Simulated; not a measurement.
# Fields on a plane of YN (rock salt)

```xyz
2
Lattice="0.0000 2.4529 2.4529 2.4529 0.0000 2.4529 2.4529 2.4529 0.0000" Properties=species:S:1:pos:R:3 pbc="T T T"
Y      0.0000     0.0000     0.0000
N      2.4529     2.4529     2.4529
```

The slice is a {111} plane (indices of the conventional cell) through the point (0.500, 0.500, 0.500) (fractional), spanned by u = [100] and v = [-1 2 0] in vectors of this cell: u (3.47 Å) and v (6.01 Å, at 90° to u). It covers one period; positions are fractions (u, v).

Atoms on it: N at (0.00, 0.00); N at (0.50, 0.50).

Calculation: PBE (plane waves to 420 eV, PAW, scalar-relativistic). k mesh 12×12×12. These are valence fields of a PAW run, semicore shells included where kept as valence: close to a nucleus they are smooth pseudo fields. The relaxation of YN began in P3_121 and ended in this group. YN is run without spin polarisation. YN was relaxed with its symmetry unable to fall.

```tsv
v \ u	0.00	0.14	0.29	0.43	0.57	0.71	0.86
0.92	0.76	0.83	0.58	0.09	0.09	0.58	0.83
0.83	0.70	0.60	0.20	0.05	0.05	0.20	0.60
0.75	0.11	0.10	0.09	0.11	0.11	0.09	0.10
0.67	0.04	0.08	0.42	0.68	0.68	0.42	0.08
0.58	0.06	0.26	0.77	0.80	0.80	0.77	0.26
0.50	0.09	0.44	0.83	x	x	0.83	0.44
0.42	0.06	0.26	0.77	0.80	0.80	0.77	0.26
0.33	0.04	0.08	0.42	0.68	0.68	0.42	0.08
0.25	0.11	0.10	0.09	0.11	0.11	0.09	0.10
0.17	0.70	0.60	0.20	0.05	0.05	0.20	0.60
0.08	0.76	0.83	0.58	0.09	0.09	0.58	0.83
0.00	x	x	0.72	0.16	0.16	0.72	x
```

Values: electron localisation function (ELF). Points within 0.5 Å of a nucleus are blanked (x), as the pseudised field means little there.

```
|@@%+-.   .-+%@|
|%%*=-.   .-=*%|
|*+=-:     :-=+|
|--::.     .::-|
|:..         ..|
|              |
|     ..:..    |
|   .::---::.  |
|   :-=+*+=-:  |
|  .-=*%%%*=-. |
|  .-+%@@@%+-. |
|  :=*%@@@%*=: |
|  .-+%@@@%+-. |
|  .-=*%%%*=-. |
|   :-=+*+=-:  |
|   .::---::.  |
|     ..:..    |
|              |
|:..         ..|
|--::.     .::-|
|*+=-:     :-=+|
|%%*=-.   .-=*%|
|@@%+-.   .-+%@|
|@@%*=:   :=*%@|
```
Scale: ten equal steps from -1.01 (start of ' ') to 0.54 (end of '@'), in the order ' .:-=+*#%@'. Values: log₁₀ of the valence density in e/Å³. The map has 14 points along u (one character each, u = 0 at the left) and 24 along v (v = 0 in the bottom row). The scale is logarithmic, as a density can span decades between atoms and voids.
